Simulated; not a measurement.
Values for one crystal, relaxed and computed with DFT-PBEsol with PAW potentials; other levels are named.

| Quantity | Result |
|---|---|
| Volume per atom | 12.06 Å³ |
| Band gap | 5.63 eV (smallest direct gap 5.66 eV) |
| Valence-band maximum | on the Γ–T line, 96 % of the way from Γ (k = 0.000, 0.479, 0.479 in fractions of the reciprocal vectors) |
| Electron effective mass | 0.50, 0.50, 0.54 mₑ (principal values) |
| Mechanical stability | stable (all eigenvalues of C positive) |
| Hill bulk and shear moduli | 26.3 and 17.3 GPa |
| Electronic dielectric constant ε∞ (DFPT) | 2.39 (xx), 2.43 (yy), 2.27 (zz) |

Q: Which of these materials gives this?
A) BaO, rock salt
B) KPH2O4, Fdd2 (Pearson symbol oF64)
C) Nb2O5, C2/c (Nb on 8f, O on 8f, O on 4e, O on 8f)
D) SrZrO3, R3c (Sr on 6a, Zr on 6a, O on 18b)

A: B, KPH2O4, Fdd2 (Pearson symbol oF64)

The workflow started from a Materials Project entry (that database holds measured and hypothetical structures alike); the Crystallography Open Database files this formula in space group No. 43, but the cells were not matched. Its standing as an ambient phase is unchecked. The PBEsol relaxation kept the symmetry of its start; whether a distortion lowers the energy is not shown.

Potentials: the earlier of the program's two PAW sets. The files were generated under PBE; for other functionals the program regenerates the frozen cores, and for LDA and PBEsol the local potential too.
